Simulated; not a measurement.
A distorted cell of TaS2 (CdI2 type):

```xyz
3
Lattice="3.3664 0.0000 0.0000 -1.6832 2.9154 0.0000 0.0000 0.0000 5.9543" Properties=species:S:1:pos:R:3 pbc="T T T"
Ta     0.0000     0.0000     0.0000
S      0.0000     1.9436     1.5190
S      1.4739     0.7625     4.4353
```

All values below come from r2SCAN+rVV10 (plane waves to 500 eV, PAW, scalar-relativistic). k mesh 13×13×7 (Γ-centred), Fermi-Dirac smearing 0.05 eV. The energy includes the smearing's −TS. Stress and pressure are positive under compression. With partly filled bands, energies and forces of such displacements shift with the k mesh and the smearing. Spin-orbit coupling is left out, though Ta is heavy. TaS2 is run without spin polarisation. TaS2 was relaxed with its symmetry unable to fall.

Q: What forces act on the atoms (eV/Å, Cartesian)?

A: 
```tsv
atom	Fx	Fy	Fz
Ta1	-1.461	-0.966	1.041
S2	-0.425	-0.418	-0.060
S3	1.886	1.384	-0.981
```

Q: What is the stress tensor (GPa)?

A: 
```
    5.1      3.7     -9.3
    3.7     -0.9     -7.1
   -9.3     -7.1      4.1
```
The pressure, a third of the trace, is 2.8 GPa.

Q: In it atom 3 sits (-0.209, -0.209, 0.000) Å away from its relaxed site. What is its energy relative to the relaxed cell?

A: 321 meV/cell.

(A displaced cell: forces are minus the slopes of the energy, force constants its curvatures, and phonons follow from these.)
